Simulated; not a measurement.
An input for a plane-wave PAW code:

```yaml
crystal:
  lattice:
    - [0.0, 4.1082707172, 4.1082707172]
    - [4.1082707172, 0.0, 4.1082707172]
    - [4.1082707172, 4.1082707172, 0.0]
  atoms:
    - { symbol: Ra, position: [0.75, 0.75, 0.75] }
    - { symbol: Ra, position: [0.5, 0.5, 0.5] }
    - { symbol: Ir, position: [0.0, 0.0, 0.0] }
    - { symbol: Ir, position: [0.25, 0.25, 0.25] }
basis:
  ecutwfc: 600
  ecutrho_ratio: 5
kpoints:
  mp_grid: { grid: [8, 8, 8] }
hamiltonian:
  xc: pbesol
scf:
  occupations: { method: gaussian, width: 0.05 }
output:
  forces: true
  stress: true
  eigenvalues: true
```

The start was a prototype's sites filled with these elements, not a measured cell.

The output:

```
Pseudopotentials: kind: paw
Pseudopotential: Ra, paw, valence charge 20, recommended cutoff 540 eV (normal), Ra.paw
Pseudopotential: Ir, paw, valence charge 17, recommended cutoff 420 eV (normal), Ir.paw
Crystal: 4 atoms, lattice volume = 138.678 Å³
Basis set: ecut = 600 eV, 4645 PW (Γ), exchange–correlation on 108×108×108 points (8 copies of the dense FFT grid, shifted against one another)
Bands: 45, of which v1, the nominal top of the filled ones, is band 37 counted from 1 (36 counted from 0)
Symmetry: 48 space group operations
Space group: Fd-3m (ITA 227), of the structure as read, at distance tolerance 5.2e-5 Å
k-points: 29 of 512
Initial density: superposition of atomic densities (chi_scale 0.1, normalization cell, long waves kept (reshape's long-wave potential 0.00 eV rms))
Initial wavefunctions: pseudopotential atomic-orbital guess
Functional: x = pbesol(κ = 0.804, μ = 0.12346), c = pbesol(β = 0.046)
```

```
SCF iter   1: F=—  HF=-53976.932845 eV  |F-HF|=—  |Δ(HF+E_count)|=         —  Δρ=1.98e-1  dr2=1.55e2
SCF iter   2: F=—  HF=-53964.922413 eV  |F-HF|=—  |Δ(HF+E_count)|=    1.20e1  Δρ=5.62e-2  dr2=1.31e1
SCF iter   3: F=—  HF=-53963.702317 eV  |F-HF|=—  |Δ(HF+E_count)|=    1.22e0  Δρ=1.14e-2  dr2=5.05e-1
SCF iter   4: F=—  HF=-53963.561357 eV  |F-HF|=—  |Δ(HF+E_count)|=   1.41e-1  Δρ=4.25e-3  dr2=1.51e-2
SCF iter   5: F=—  HF=-53963.561044 eV  |F-HF|=—  |Δ(HF+E_count)|=   3.13e-4  Δρ=1.41e-3  dr2=4.32e-3
SCF iter   6: F=—  HF=-53963.560196 eV  |F-HF|=—  |Δ(HF+E_count)|=   8.48e-4  Δρ=3.72e-4  dr2=2.58e-4
SCF iter   7: F=—  HF=-53963.560180 eV  |F-HF|=—  |Δ(HF+E_count)|=   1.66e-5  Δρ=6.06e-5  dr2=4.26e-6
SCF iter   8: F=—  HF=-53963.560018 eV  |F-HF|=—  |Δ(HF+E_count)|=   1.62e-4  Δρ=1.49e-5  dr2=4.31e-7
SCF iter   9: F=—  HF=-53963.560018 eV  |F-HF|=—  |Δ(HF+E_count)|=   8.62e-8  Δρ=5.36e-6  dr2=1.20e-7
SCF iter  10: F=-53963.560018 eV  HF=-53963.560018 eV  |F-HF|=7.19e-9  |Δ(HF+E_count)|=   1.93e-8  Δρ=1.39e-6  dr2=8.97e-9
```

```
SCF 1 converged in 10 iterations: F = -53963.560018 eV  dr2 = 8.97e-9
SCF converged after 10 iterations
Free energy (F): -53963.560018 eV
E sigma→0 (E₀):  -53963.546785 eV
Entropy (-TS):   -0.026466 eV (-6.617 meV/atom)
Fermi energy:    11.458914 eV
--- Forces (eV/Å), atoms counted from 1 ---
  atom   1  Ra     0.00000000     0.00000000     0.00000000
  atom   2  Ra     0.00000000     0.00000000     0.00000000
  atom   3  Ir     0.00000000     0.00000000     0.00000000
  atom   4  Ir     0.00000000     0.00000000     0.00000000
--- Stress (GPa, compression-positive) ---
      -10.276047       0.000000       0.000000
        0.000000     -10.276047       0.000000
        0.000000       0.000000     -10.276047
  P = ⅓ Tr σ = -10.2760 GPa (-102.760 kbar)
```

In short (PBEsol): pressure -10.3 GPa, gap on the mesh zero (metallic).

Spin–orbit coupling, which matters for such heavy elements, is left out.

Run times: of two timed runs behind this (PBEsol single point; inputs of 4 atoms), the shorter took 9.6 s of wall time and the longer 38 s, on 4 threads (processor not recorded). The program was a development build.
